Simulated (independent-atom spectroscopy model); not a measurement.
X-ray reflectivity of LiF / Be / Nb₂O₅ / Al₂O₃

Calculated: specular X-ray reflectivity by Parratt recursion with Névot-Croce roughness and Henke factors; no beam divergence or background; θ is the grazing angle of incidence, not 2θ. Photon energy 17479.3 eV; layers from the top.

```csv
layer,density (g/cm³),thickness (nm),roughness of its top (nm)
LiF,2.63,12.7,0.45
Be,1.79,9.22,0.31
Nb₂O₅,4.47,5.12,0.34
Al₂O₃,3.95,substrate,0.73
```

(θ (°), log₁₀ R): (0.070, 0.00), (0.090, 0.00), (0.110, -0.03), (0.130, -0.02), (0.150, -0.81), (0.170, -2.15), (0.190, -1.81), (0.210, -1.73), (0.230, -2.24), (0.250, -4.22), (0.270, -2.49), (0.290, -2.30), (0.310, -2.57), (0.330, -3.47), (0.350, -3.36), (0.370, -2.87), (0.390, -2.91), (0.410, -3.38), (0.430, -4.92), (0.450, -3.75), (0.470, -3.48), (0.490, -3.73), (0.510, -4.89), (0.530, -4.11), (0.550, -3.62), (0.570, -3.60), (0.590, -3.96), (0.610, -5.15), (0.630, -4.68), (0.650, -4.24), (0.670, -4.41), (0.690, -5.48), (0.710, -4.97), (0.730, -4.34), (0.750, -4.27), (0.770, -4.56), (0.790, -5.35), (0.810, -5.15), (0.830, -4.73), (0.850, -4.79), (0.870, -5.35), (0.890, -6.56), (0.910, -5.21), (0.930, -4.99), (0.950, -5.20), (0.970, -5.82), (0.990, -5.54), (1.010, -5.15), (1.030, -5.13), (1.050, -5.48), (1.070, -6.60), (1.090, -6.24), (1.110, -5.76), (1.130, -5.89), (1.150, -6.60), (1.170, -6.18), (1.190, -5.68), (1.210, -5.59), (1.230, -5.81), (1.250, -6.36)

The reflectivity stays below one half from 0.15° on. Away from its ends the grid shows 12 minima deeper than 0.02 in log₁₀ R, and log₁₀ R is -6.4 at 1.25°. Above the critical angle this step would barely resolve the fastest fringes.
